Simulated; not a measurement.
ZnCrF₆ in space group R-3 (No. 148; Zn on 3a, Cr on 3b, F on 18f) at seven volumes, the unnamed program at the r²SCAN level (PAW), shape and atoms relaxed at each. One row is withheld.

```tsv
V (Å³/atom)	P (GPa)	gap on the k-mesh (eV)
10.862	4.14	0.61
11.220	2.31	0.63
11.578	?	?
11.936	0.02	0.67
12.294	-0.71	0.68
12.653	-1.35	0.70
13.011	-1.77	0.71
```

### Question
Fit the shown pressures and predict the withheld one.

### Answer
P = (3/2)B₀(x^(7/2) − x^(5/2))[1 + (3/4)(B′ − 4)(x − 1)] with x = (V₀/V)^(2/3). Least squares on the six rows gives V₀ = 11.941 Å³/atom, B₀ = 29.6 GPa, B′ = 8.34. At V = 11.578, x = 1.0208 and P = 1.04 GPa. The run itself gave 0.98 GPa.

### Question
Do the same for the gap.

### Answer
A parabola in y = ln(V/V₀) gives E_g = 0.67 + (0.6)y + (-1)y² eV; at y = -0.0309 that is 0.65 eV. The run gave 0.65 eV.

The first step of the workflow began from a Materials Project structure, measured or hypothetical; the Crystallography Open Database copy checked does not list it. With Zn and Cr taken as one species the cell has the higher symmetry R-3c, so it may be an ordered model of a mixed-site phase. Whether it is the stable phase at ambient conditions was not checked. The cell was relaxed with r²SCAN under the symmetry of its start; its stability against distortions is not shown here. Spin order of the final state: ferromagnetic, the only order run, not a proven ground state. The cell computed holds one magnetic atom, so no antiferromagnetic order was within reach. Other orbital occupations within this spin state were not tried. No Hubbard U is applied.

Potentials: the later of the program's two PAW sets.
